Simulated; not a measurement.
**Computed properties of SmS**

SmS:
```yaml
crystal:
  lattice:
    - [0.00000, 2.92052, 2.92052]
    - [2.92052, 0.00000, 2.92052]
    - [2.92052, 2.92052, 0.00000]
  atoms:
    - { symbol: Sm, position: [0.50000, 0.50000, 0.50000], spin: 6.0 }
    - { symbol: S, position: [0.00000, 0.00000, 0.00000], spin: -0.1 }
```

Space group Fm-3m (No. 225), rock salt; conventional cell a = b = c = 5.8410 Å, α = β = γ = 90.00°.

Method: plane-wave PAW r²SCAN. Geometry: relaxed at this level of theory. Other levels are named where they apply.

### Cell and energy

```
Quantity              Value
---------------  ----------
Volume per atom    24.91 Å³
Density          6.08 g/cm³
```

### Electronic structure

```
Item                                                                        Result
------------------------------------  --------------------------------------------
Electronic character                                             metallic (no gap)
Density of states at the Fermi level  0.82 states/eV per atom (mean over ±0.08 eV)
```

### Magnetism

```
Property                                                 Value
----------------------------------------  --------------------
Magnetic order                                   ferromagnetic
Net moment                                    2.95 μB per atom
```

The workflow started from an entry of the Crystallography Open Database (COD). Whether it is the stable phase at ambient conditions was not checked. The r²SCAN relaxation kept the symmetry of its start; whether a distortion lowers the energy is not shown. The final state is ferromagnetic, the only order run, not a proven ground state. The cell computed holds one magnetic atom, so no antiferromagnetic order was within reach. The 4f shell is in the valence, and the state reached may lie above the lowest one. Other orbital occupations within this spin state were not tried. No Hubbard U is applied. Real SmS is a semiconductor at ambient pressure (the black phase) and turns metallic only under pressure, so the missing gap is a failure of this level of theory. Spin–orbit coupling is left out; in the real Sm²⁺ ion it couples spin and orbital moments to a non-magnetic J = 0 ground state, so the ferromagnetic moment is not that of the real compound.

Potentials: the later of the program's two PAW sets.
